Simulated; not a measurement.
Relaxed-ion elastic tensor of RhPb (CsCl type, Pm-3m) in GPa (Voigt order), plane-wave PAW PBEsol; density 14.03 g/cm³, 18.35 Å³ per atom.

```
 143   133   133   0.0   0.0   0.0
 133   143   133   0.0   0.0   0.0
 133   133   143   0.0   0.0   0.0
 0.0   0.0   0.0  24.4   0.0   0.0
 0.0   0.0   0.0   0.0  24.4   0.0
 0.0   0.0   0.0   0.0   0.0  24.4
```

Task: Is the crystal mechanically stable?

Result: Yes: the smallest eigenvalue of C is 9.5 GPa.

Task: Work out the Voigt, Reuss and Hill averages.

Result: K_V = 136, K_R = 136, K_H = 136; G_V = 16.5, G_R = 9.2, G_H = 12.9 GPa.

Task: Give Young's modulus, Poisson's ratio, Pugh's ratio and the universal anisotropy index.

Result: E = 9KG/(3K + G) = 37.5 GPa; ν = 0.45; K/G = 10.59 (ductile by the Pugh limit of 1.75); A_U = 5G_V/G_R + K_V/K_R − 6 = 3.97.

Task: Estimate the sound speeds and the Debye temperature.

Result: v_l = √((K + 4G/3)/ρ) = 3310 m/s, v_t = √(G/ρ) = 958 m/s, mean 1090 m/s; Θ = (h/k)(3n/4πV)^(1/3) v_m = 123 K.

Task: Give the Zener ratio and Young's modulus along [100], [110] and [111].

Result: A = 2C44/(C11 − C12) = 5.11; 1/E = S11 − 2(S11 − S12 − S44/2)Γ with Γ = 0, 1/4, 1/3 gives 14.1, 35.0, 69.0 GPa.

Task: Solve the Christoffel equation for the three sound speeds along [100], [110], [111].

Result: Eigenvalues of C_ijkl n_j n_l equal ρv². In km/s, slowest first: [100] 1.32, 1.32, 3.19; [110] 0.58, 1.32, 3.40; [111] 0.90, 0.90, 3.47.

A made-up cell: these elements were put on the sites of a structure type; neither database checked (COD, Materials Project) lists it. COD files the formula under space group No. 191, so this cell is another polymorph or a model. Its standing as an ambient phase is unchecked. The cell was relaxed with PBEsol under the symmetry of its start; of distortions, only those at the zone centre were tested. No spin polarisation was allowed. As this level gives no gap, shear constants depend on the k-mesh and smearing (Fermi–Dirac, 0.1 eV here). Spin–orbit coupling is left out wherever it is not named.

Potentials: the earlier of the program's two PAW sets. The files were generated under PBE; for other functionals the program regenerates the frozen cores, and for LDA and PBEsol the local potential too.
